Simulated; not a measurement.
A starting guess for NbSi$_{2}$:

```yaml
crystal:
  lattice:
    - [4.79400, 0.00000, 0.00000]
    - [-2.39700, 4.15173, 0.00000]
    - [0.00000, 0.00000, 6.58900]
  atoms:
    - { symbol: Si, position: [0.16700, 0.33400, 0.00000] }
    - { symbol: Si, position: [0.83300, 0.16700, 0.66667] }
    - { symbol: Si, position: [0.66600, 0.83300, 0.33333] }
    - { symbol: Si, position: [0.83300, 0.66600, 0.00000] }
    - { symbol: Si, position: [0.16700, 0.83300, 0.66667] }
    - { symbol: Si, position: [0.33400, 0.16700, 0.33333] }
    - { symbol: Nb, position: [0.50000, 0.00000, 0.00000] }
    - { symbol: Nb, position: [0.50000, 0.50000, 0.66667] }
    - { symbol: Nb, position: [0.00000, 0.50000, 0.33333] }
```

Q: What pressure and largest force component does PBEsol (plane waves, PAW) find here?

A: -2.0 GPa and 0.67 eV/Å.

Q: Cell and atoms are relaxed under the start's symmetry. What changes?

A: The volume shrinks by 1.3 % and the energy changes by -15 meV/atom; space group P6_422. Structure at the end of this first relaxation, on a coarse k-mesh:
```yaml
crystal:
  lattice:
    - [4.76606, 0.00000, 0.00000]
    - [-2.38303, 4.12753, 0.00000]
    - [0.00000, 0.00000, 6.57880]
  atoms:
    - { symbol: Si, position: [0.15998, 0.31996, 0.00000] }
    - { symbol: Si, position: [0.84002, 0.15998, 0.66667] }
    - { symbol: Si, position: [0.68004, 0.84002, 0.33333] }
    - { symbol: Si, position: [0.84002, 0.68004, 0.00000] }
    - { symbol: Si, position: [0.15998, 0.84002, 0.66667] }
    - { symbol: Si, position: [0.31996, 0.15998, 0.33333] }
    - { symbol: Nb, position: [0.50000, 0.00000, 0.00000] }
    - { symbol: Nb, position: [0.50000, 0.50000, 0.66667] }
    - { symbol: Nb, position: [0.00000, 0.50000, 0.33333] }
```

The workflow started from an entry of the Crystallography Open Database (COD), which files this formula under 2 space groups. Whether it is the stable phase at ambient conditions was not checked. The cell was relaxed with PBEsol under the symmetry of its start; its stability against distortions is not shown here. The run is not spin-polarised.

Potentials: the later of the program's two PAW sets.
